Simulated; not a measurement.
The relaxed structure here is a generated cell of Ge: the first start was made by placing the elements on the sites of a structure type, and the end was not matched to a known phase here, so it may be hypothetical. Known forms of Ge include space group No. 227.

One stationary structure of Ge. Space group Fmmm (No. 69). Level of theory: PBEsol (plane waves to 420 eV, PAW, scalar-relativistic).

```cif
data_Ge16
_chemical_formula_sum 'Ge16'
_space_group_name_H-M_alt 'Fmmm'
_space_group_IT_number 69
_space_group_name_Hall '-F 2 2'
_cell_length_a 2.86838
_cell_length_b 4.91006
_cell_length_c 21.04941
_cell_angle_alpha 90.000
_cell_angle_beta 90.000
_cell_angle_gamma 90.000
loop_
_atom_site_label
_atom_site_type_symbol
_atom_site_symmetry_multiplicity
_atom_site_Wyckoff_symbol
_atom_site_fract_x
_atom_site_fract_y
_atom_site_fract_z
_atom_site_occupancy
Ge1 Ge 8 i 0.00000 0.00000 0.06214 1
Ge2 Ge 8 i 0.00000 0.00000 0.18868 1
```
(The calculation used a cell of 4 atoms; values per cell refer to that cell.)

For Ge, the volume per atom comes out as 18.53 Å³. The band gap is zero (metallic), the density of states at the Fermi level is about 0.41 states/eV/atom (0.05 eV Fermi–Dirac broadening, 19×19×19 k-mesh) and the shortest distances is Ge–Ge 2.62 Å. The k-mesh is 19×19×19.

Band energies at high-symmetry points (eV from the Fermi level; labels of this space group; no spin-orbit coupling), from −5 eV up to 3.5 eV:

| point | energies |
|---|---|
| Γ | -0.54 -0.45 |
| Y | -4.54 -4.40 -3.68 -2.35 -1.83 3.39 |
| T | -3.18 -3.16 0.36 0.51 |
| Z | -4.07 -4.05 |
| Σ0 | -4.87 -4.02 -3.46 -3.38 -3.23 -2.16 -2.11 -1.22 -1.19 -0.37 0.77 2.24 |
| U0 | -4.87 -4.02 -3.46 -3.38 -3.23 -2.16 -2.11 -1.22 -1.19 -0.37 0.77 2.24 |
| C0 | -3.83 -3.51 -3.34 -2.39 -2.34 -2.21 -2.02 -0.80 -0.15 0.04 3.22 |
| A0 | -3.83 -3.51 -3.34 -2.39 -2.34 -2.21 -2.02 -0.80 -0.15 0.04 3.22 |

No spin polarisation in the result.

The run could not lose the symmetry of its start, so the end can be a saddle point.

It was reached from a disturbed copy of a R-3m (No. 166) cell, against which it lies -0.06 eV/atom.
